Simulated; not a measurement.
MgSe:
Space group F-43m (No. 216); a = b = c = 5.9371 Å, α = β = γ = 90.00°

```tsv
atom	site	symmetry	x	y	z
Se	4c	-43m	0.2500	0.2500	0.2500
Mg	4a	-43m	0.0000	0.0000	0.0000
```
(The calculation used a cell of 2 atoms; values per cell refer to that cell.)

Relaxed with PBEsol.

Problem. Give the optical modes at the zone centre with their infrared and Raman activity from DFPT, PBEsol in a plane-wave PAW code.

Solution. Transverse frequencies, without the LO–TO term; a row sums one degenerate level.

```csv
ω (cm⁻¹),degeneracy,IR ((D/Å)²/amu),Raman (Å⁴/amu),activity,symmetry
270,3,13.34,13,IR+Raman,T2
```

Problem. How high does the top mode go among those that the LO–TO term moves?

Solution. 333 cm⁻¹ for q along x.

A made-up cell: these elements were put on the sites of a structure type; the Crystallography Open Database copy checked does not list it. COD files the formula under space group No. 225, so this cell is another polymorph or a model. Whether it is the stable phase at ambient conditions was not checked. Symmetry was held in the PBEsol relaxation; phonons on a q-mesh show no instability.

Potentials: the later of the program's two PAW sets.
